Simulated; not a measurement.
Input and command of a calculation (plane waves; scalar-relativistic PAW potentials unless the input names others):

```yaml
crystal:
  lattice:
    - [4.2233061921, 0.0, 0.0]
    - [-2.1116530961, 3.6574904503, 0.0]
    - [0.0, 0.0, 5.1022114431]
  atoms:
    - { symbol: Cu, position: [0.0, 0.0, 0.0] }
    - { symbol: Cu, position: [0.0, 0.0, 0.5] }
    - { symbol: Sn, position: [0.3333333333, 0.6666666667, 0.25] }
    - { symbol: Sn, position: [0.6666666667, 0.3333333333, 0.75] }
basis:
  ecutwfc: 500
kpoints:
  mp_grid: { grid: [12, 12, 8] }
hamiltonian:
  xc: r2scan
scf:
  max_iter: 80
output:
  forces: true
  eigenvalues: true
  stress: true
```

```bash
dft run input.yaml --threads 1 --pin off --max-ram 2560MiB --backend cpu --events-out ev --progress --plain --runs-dir out
```

Task: What is wrong with this input?

Result: The program refuses it, because of no occupation method (scf.occupations: {"method": "gaussian", "width": 0.1} → not typed). With the sound run's settings it is accepted.

Abridged log:
```
Error: YAML parse error: `scf.occupations.method` is required: fixed only where the cell keeps a band gap throughout the run, explicit beside scf.occupations.values (under evaluate: without them), else a smearing such as fermi_dirac (scf.occupations.width is optional; its entry in the input reference gives the default)
```